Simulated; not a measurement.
Relaxed Mg2Si (antifluorite type, space group Fm-3m):

```xyz
3
Lattice="0.0000 3.1689 3.1689 3.1689 0.0000 3.1689 3.1689 3.1689 0.0000" Properties=species:S:1:pos:R:3 pbc="T T T"
Si     0.0000     0.0000     0.0000
Mg     1.5845     1.5845     1.5845
Mg     4.7534     4.7534     4.7534
```

Scan: atom 1 (Si, nearest neighbour Mg at 2.744 Å; its periodic images, 4.5 Å or more away, move with it) is displaced towards the nearest neighbour, direction (-0.577, 0.577, 0.577) in Cartesian axes, by s. The other atoms stay.

Method: r2SCAN (plane waves to 500 eV, PAW, scalar-relativistic). k mesh 7×7×7 (Γ-centred), Fermi-Dirac smearing 0.05 eV. The energy includes the smearing's −TS. Mg2Si was relaxed with its symmetry unable to fall. The zero of ΔE is the undisplaced structure.

| s (Å) | ΔE (meV/cell) |
|---|---|
| -0.270 | 205.7 |
| -0.216 | 128.7 |
| -0.162 | withheld |
| -0.108 | 31.2 |
| -0.054 | 7.7 |
| 0.000 | 0.0 |
| 0.054 | 7.7 |
| 0.108 | 31.2 |
| 0.162 | withheld |
| 0.216 | 128.7 |
| 0.270 | 205.7 |

Question: Fit an even polynomial form (powers 2, 4) to the given rows and predict ΔE at s = 0.162.

Answer: Least squares on the 9 given rows: ΔE = (2646)·s² + (2409)·s⁴, in meV/cell with s in Å; root-mean-square residual 0.02 meV/cell. At 0.162 the fit gives 71.1 meV/cell; the calculation gives 71.1 meV/cell, the same to the digits shown. The quadratic term alone would give 69.4 meV/cell.

(A displaced cell: forces are minus the slopes of the energy, force constants its curvatures, and phonons follow from these.)
